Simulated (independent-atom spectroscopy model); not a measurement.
# Mo₃S₄: microprobe k-ratios

Material: Mo₃S₄, density 5.199 g/cm³ (from a cell in the Crystallography Open Database). Simulated microprobe data: single-scattering Monte Carlo (8000 tracks, Dirac elastic cross sections, Joy-Luo stopping), k-ratios against notional pure-element standards, absorption on the way out, no fluorescence or Coster-Kronig feeding. H to Be give no line.

Beam 25 keV at normal incidence, take-off angle 40°.

```csv
line,mass share (%),k-ratio,k / mass fraction,escaping fraction,mean depth (nm)
Mo Lα,69.2,0.690,1.00,0.72,790
S Kα,30.8,0.293,0.95,0.72,790
```

Run: 0.86 s of CPU time on 1 thread of Intel(R) Xeon(R) Processor @ 2.60GHz (shared host), peak memory 0.87 GiB. The time includes the standards where they had not yet been cached.
